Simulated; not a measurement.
Single points with r2SCAN, PAW, spin-restricted, at the geometries given.

Task: Which of them gave these results: no gap, pressure -11.5 GPa, largest force 0.00 eV/Å, largest positive Bader charge +0.21 e?
A.
CdCO3 (500 eV, 6×6×6 mesh on the cell that ran, as a rule the primitive one, methfessel-paxton 0.0111 eV)
```
Cd C O
1.0
     2.45230    4.24750    0.00000
    -2.45230    4.24750    0.00000
     0.00000   -2.83167    5.41522
Cd C O
2 2 6
Direct
  0.00000 0.00000 0.00000
  0.50000 0.50000 0.50000
  0.25000 0.25000 0.75000
  0.75000 0.75000 0.25000
  0.51140 0.98860 0.75000
  0.25000 0.51140 0.75000
  0.98860 0.25000 0.75000
  0.48860 0.01140 0.25000
  0.75000 0.48860 0.25000
  0.01140 0.75000 0.25000
```
B.
SiMo3 (500 eV, 7×7×7 mesh on the cell that ran, as a rule the primitive one, fermi-dirac 0.1 eV)
Space group Pm-3n (No. 223). a = 4.963 Å, b = 4.963 Å, c = 4.963 Å, α = 90.00°, β = 90.00°, γ = 90.00°
| atom | site | symmetry | x | y | z |
| --- | --- | --- | --- | --- | --- |
| Si | 2a | m-3. | 0.0000 | 0.0000 | 0.0000 |
| Mo | 6c | -4m.2 | 0.2500 | 0.0000 | 0.5000 |
C.
HfSiSe (500 eV, 9×9×4 mesh on the cell that ran, as a rule the primitive one, gaussian 0.1605 eV)
Space group P4/nmm:1 (No. 129). a = 3.671 Å, b = 3.671 Å, c = 8.469 Å, α = 90.00°, β = 90.00°, γ = 90.00°
| atom | site | symmetry | x | y | z |
| --- | --- | --- | --- | --- | --- |
| Si | 2a | -4m2 | 0.0000 | 0.0000 | 0.0000 |
| Se | 2c | 4mm | 0.5000 | 0.0000 | 0.6219 |
| Hf | 2c | 4mm | 0.5000 | 0.0000 | 0.2574 |

Result: B. The others gave HfSiSe: no gap, -6.2 GPa; CdCO3: gap 3.59 eV, 2.7 GPa.

Origins: HfSiSe, a known structure type with other elements, at an estimated volume; CdCO3, a database entry at a rescaled volume; SiMo3, a database entry at a rescaled volume. Caveats for one or more cells: wide smearing; atoms or cell far from equilibrium.

Run times: 3 timed runs behind this (inputs of 6 to 10 atoms) needed 98 s to 1.9 min of wall time each, on one thread (processor not recorded). The program was a development build.
